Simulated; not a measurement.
CsCl (rock salt, Fm-3m), the unnamed program at the LDA level (PAW): ε∞ = 2.64, cell volume 76.44 Å³. Infrared-active transverse modes:

```tsv
ω_TO (cm⁻¹)	oscillator strength S_xx (e²/amu)
113.7	0.05685
```

Compute the static dielectric constant.

Each mode adds (4.921e7/V) S/ω²: 2.83. So ε0 = 5.47.

What LO frequency does the Lyddane–Sachs–Teller relation give?

ω_LO = ω_TO √(ε0/ε∞) = 164 cm⁻¹.

The workflow started from a Materials Project entry (that database holds measured and hypothetical structures alike); the Crystallography Open Database files this formula in space group No. 225, but the cells were not matched. It is not the phase usual at ambient conditions (space group No. 221). The cell was relaxed with LDA under the symmetry of its start; phonons on a q-mesh show no instability. Spin–orbit coupling is left out wherever it is not named.

Potentials: the later of the program's two PAW sets.
